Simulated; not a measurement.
Computed properties of SmSI

SmSI:
```xyz
6
Lattice="2.3021 1.3291 10.8479 -2.3021 1.3291 10.8479 0.0000 -2.6582 10.8479" Properties=species:S:1:pos:R:3 pbc="T T T"
I      0.0000     0.0000     3.7393
I      0.0000     0.0000    28.8043
S      0.0000     0.0000     9.8070
S      0.0000     0.0000    22.7366
Sm     0.0000     0.0000    12.6302
Sm     0.0000     0.0000    19.9133
```
Starting moments (μB, in the order of the atoms I I S S Sm Sm): -0.1 -0.1 -0.2 -0.2 5.3 5.3.

Space group R-3m (No. 166); conventional cell a = 4.604 Å, b = 4.604 Å, c = 32.544 Å, α = 90.00°, β = 90.00°, γ = 120.00°.

Method: r²SCAN+D4 (plane waves, PAW). The cell and atoms are relaxed at this level. Other levels are named where they apply.

**Cell and energy**

```json
{
 "volume_per_atom": "33.19 Å³",
 "density": "5.16 g/cm³"
}
```

**Electronic structure**

```json
{
 "band_gap": "0.29 eV (indirect)",
 "valence_band_maximum": "at Γ",
 "conduction_band_minimum": "at L (3 equivalent valleys)",
 "smallest_direct_gap_on_the_standard_path": "0.35 eV",
 "electron_effective_mass": "4.8, 5.1, 13 mₑ (principal values)",
 "Weight of the conduction-edge state by species (Voronoi cells)": "Sm 96 %, S 3 %",
 "hole_effective_mass": "0.49, 2.3, 2.3 mₑ (principal values)",
 "Weight of the valence-edge state by species (Voronoi cells)": "S 52 %, I 40 %, Sm 9 %"
}
```

**Magnetism**

```json
{
  "magnetic_order": "ferromagnetic",
  "net_moment": "1.67 μB per atom"
}
```

The workflow started from an entry of the Crystallography Open Database (COD). Its standing as an ambient phase is unchecked. Symmetry was held in the r²SCAN+D4 relaxation; whether a distortion lowers the energy is not shown. Spin order of the final state: ferromagnetic, the only order run, not a proven ground state. Caveat: open 4f shells can settle in a state that is not the lowest. Other orbital occupations within this spin state were not tried. No Hubbard U is applied. Point labels and valley counts follow the primitive rhombohedral cell and R-3m symmetry. Spin–orbit coupling is left out wherever it is not named.

Potentials: the later of the program's two PAW sets.
